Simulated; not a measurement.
Simulated powder pattern, Cu Kα, λ = 1.54184 Å (kinematic, ideal powder, no thermal factors, no anomalous dispersion; the 30 strongest lines at most, above 1 %, up to 2θ = 90°):

| 2θ (°) | I/Imax (%) |
|---|---|
| 27.22 | 90 |
| 28.76 | 58 |
| 30.87 | 100 |
| 40.02 | 35 |
| 48.11 | 70 |
| 52.30 | 71 |
| 56.16 | 11 |
| 57.03 | 47 |
| 58.26 | 16 |
| 59.57 | 1.8 |
| 64.31 | 7.9 |
| 66.69 | 1.9 |
| 73.79 | 24 |
| 77.02 | 8.0 |
| 78.83 | 12 |
| 79.98 | 4.0 |
| 83.22 | 17 |
| 84.20 | 7.1 |
| 89.83 | 11 |

The pattern belongs to a structure relaxed with PBEsol in a plane-wave PAW code.

Problem. Which compound is it?
(A) MgTe, wurtzite
(B) AlCo, CsCl type
(C) Gd, hcp (Mg type)
(D) ZnS, wurtzite

Solution. D, ZnS, wurtzite

Problem. Give the lattice parameters.

Solution. a = 3.782 Å, c = 6.207 Å.

Space group P6_3mc (wurtzite). The PBEsol relaxation kept the symmetry of its start.

Potentials: the later of the program's two PAW sets.
